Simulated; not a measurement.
# SrHg$_{2}$: one input, then a changed one

Structure from Materials Project entry mp-11472 (possibly hypothetical). The listed cell was then made from it by scaling, straining or moving an atom.

First run: DFT, PBEsol, PAW with the program's default frozen-core files, scalar-relativistic.

Command: `dft run input.yaml --threads 1 --pin off --max-ram 3072MiB --backend cpu --events-out ev --progress --plain --runs-dir out` The run took 65 s on 1 thread of Arm Neoverse N1, on a shared host, peak memory 0.47 GiB.

```yaml
crystal:
  lattice:
    - [4.9646563122, 0.0, 0.0]
    - [-2.4823281561, 4.2995184874, 0.0]
    - [0.0, 0.0, 3.975840764]
  atoms:
    - { symbol: Sr, position: [0.0, 0.0, 0.0] }
    - { symbol: Hg, position: [0.6666666667, 0.3333333333, 0.5] }
    - { symbol: Hg, position: [0.3333333333, 0.6666666667, 0.5] }
kpoints:
  mp_grid: { grid: [8, 8, 8] }
scf:
  occupations: { method: fermi_dirac, width: 0.05 }
hamiltonian:
  xc: pbesol
  pseudopotentials: { kind: paw }
output:
  forces: true
  stress: true
  efg: { contact_densities: true }
  write_density: true
  write_potential: true
  elf: true
  volumetric_format: npy
relax:
  f_tol: 0.005
  max_steps: 80
  cell: {}
```

Result: converged; relaxed volume 27.694 Å³/atom; 29 SCF iterations in all.

No spin–orbit coupling, which matters for the heavy atoms here.

The input is then changed:

```diff
@@ -19,11 +19,11 @@
   stress: true
   efg: { contact_densities: true }
-  write_density: true
-  write_potential: true
-  elf: true
-  volumetric_format: npy
 relax:
-  f_tol: 0.005
+  f_tol: 0.1
   max_steps: 80
   cell: {}
+  max_displacement: 0.5
+basis:
+  ecutwfc: "25.7 Ry"
+  xc_grid: 3
```

Question: Predict the outcome of the changed run.

Answer: It converged; energy at zero smearing +3.9 meV/atom from the first run; relaxed volume 27.719 Å³/atom; 40 SCF iterations in all.

The results part of its log:

```
basis re-selected at this cell: Δ(F+E_penalty+E_count) = +5.732e-4 eV, ΔP = -0.009 GPa vs the last step (what re-selecting the basis moved, of the pressure what is left beyond the Pulay correction that the steps carried, after the strain that the cell walked since its last selection, with what the two solves' SCF thresholds leave and, on support functions, any second-order correction that the steps lacked; it is no measure of the basis error at this ecutwfc). This SCF's stress stands 2.76e-2 GPa from its target on what of the cell is left free (relax.cell.stress_tol is 5.00e-2 GPa) and its largest allowed force component is 9.25e-17 eV/Å (relax.f_tol is 1.00e-1 eV/Å): within both
SCF converged after 6 iterations
Free energy (F): -30829.900581 eV
Harris-Foulkes:  -30829.900581 eV  (|F-HF|=7.28e-12)
Internal energy: -30829.879630 eV  (E = F + TS)
E sigma→0 (E₀):  -30829.890105 eV
Entropy (-TS):   -0.020951 eV (-6.984 meV/atom)
Fermi energy:    12.026922 eV
--- Per-component energies (eV) ---
  E_band       = -965.669108
  E_kinetic    = 1453.793436
  E_local      = -6746.954085  (includes V_loc(G=0)·N_el)
  E_nonlocal   = 351.823143
  E_hartree    = 2794.774031
  E_xc         = -611.191607
  E_vxc        = -687.086651  (∫ρ·V_xc dr)
  E_paw        = -22243.814509  (= ΣΔE_a)
  E_vpaw       = -926.796233  (= ΣTr[D̂ρ^β])
  E_aug_tail   = 0.003269  (compensation charges beyond the density's cutoff)
  E_ewald      = -5829.104958
  E_core_change = 0.791650  (= ΣΔE_core)
  E_smearing   = -0.020951  (= −TS)
  E_closure    = 0.000000  (closes the sum)
  Σ components = -30829.900581   (vs F -30829.900581, Δ=0.00e0)
--- Forces (eV/Å), atoms counted from 1 ---
  atom   1  Sr     0.00000000     0.00000000     0.00000000
  atom   2  Hg     0.00000000     0.00000000     0.00000000
  atom   3  Hg     0.00000000    -0.00000000     0.00000000
  max |Σ_I F_I| component: 3.70e-17 eV/Å
--- Stress (GPa, compression-positive) ---
       -0.001642       0.000000       0.000000
        0.000000      -0.001642       0.000000
        0.000000       0.000000      -0.027621
  P = ⅓ Tr σ = -0.0103 GPa (-0.103 kbar)
--- PAW observables at the nuclei: V_zz in 10²¹ V/m², potentials from the cell's mean, atoms counted from 1 ---
  atom   1  Sr V_zz =    -0.447730   η = 0.0000   by run symmetry: allowed
            electrostatic potential = -5513.005704 V   contact ρ = 400389.410796 e/Å³
  atom   2  Hg V_zz =   +30.682420   η = 0.0000   by run symmetry: allowed
            electrostatic potential = -16791.786577 V   contact ρ = 14111853.464206 e/Å³
  atom   3  Hg V_zz =   +30.682420   η = 0.0000   by run symmetry: allowed
            electrostatic potential = -16791.786577 V   contact ρ = 14111853.464206 e/Å³
--- Relaxed structure (5 steps of the walk, 5 accepted, 2 SCFs on fresh bases) ---
  F+E_penalty+E_count = -30829.90058079 eV   max|allowed force component| = 9.252e-17 eV/Å   (the final SCF, on the basis selected at the relaxed cell)
  cell:  # Å, volume = 83.1565 Å³
    - [4.961469394488527, 0.0, 0.0]
    - [-2.4807346972442637, 4.296758535726061, 0.0]
    - [0.0, 0.0, 3.9007219293874096]
  atoms:
    - { symbol: Sr, position: [-1.3911487578648739e-34, -6.594684662646518e-35, 0.0] }
    - { symbol: Hg, position: [0.6666666666666666, 0.33333333333333326, 0.5] }
    - { symbol: Hg, position: [0.33333333333333326, 0.6666666666666665, 0.5] }
```
